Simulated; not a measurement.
In DFT-PBEsol with PAW potentials, Hf₂SiN in the hexagonal phase (P6_3/mmc; Si on 2d, Hf on 4f, N on 2a) relaxes to a = 3.176 Å, c = 13.281 Å. N has 6 nearest neighbours from 2.23 Å (octahedral). Its formation energy from the elements is -1.23 eV/atom, with no fitted shifts.

Electronic character: metallic (no gap).

The relaxed-ion elastic constants in GPa are C11 = 277, C12 = 115, C13 = 153, C33 = 323, C44 = 153. The elastic constants imply a Debye temperature near 406 K.

The start of the workflow was typed in or built on a structure type; neither database checked (COD, Materials Project) lists it. Whether it is the stable phase at ambient conditions was not checked. The cell was relaxed with PBEsol under the symmetry of its start; whether a distortion lowers the energy is not shown. The run is not spin-polarised. As this level gives no gap, shear constants depend on the k-mesh and smearing (Fermi–Dirac, 0.1 eV here). The references are the lowest solids computed at this level, not always the standard phases (solids in place of the gases). Scalar-relativistic: spin–orbit coupling is off unless named, which matters more the heavier the elements.

Potentials: the earlier of the program's two PAW sets. The files were generated under PBE; for other functionals the program regenerates the frozen cores, and for LDA and PBEsol the local potential too.
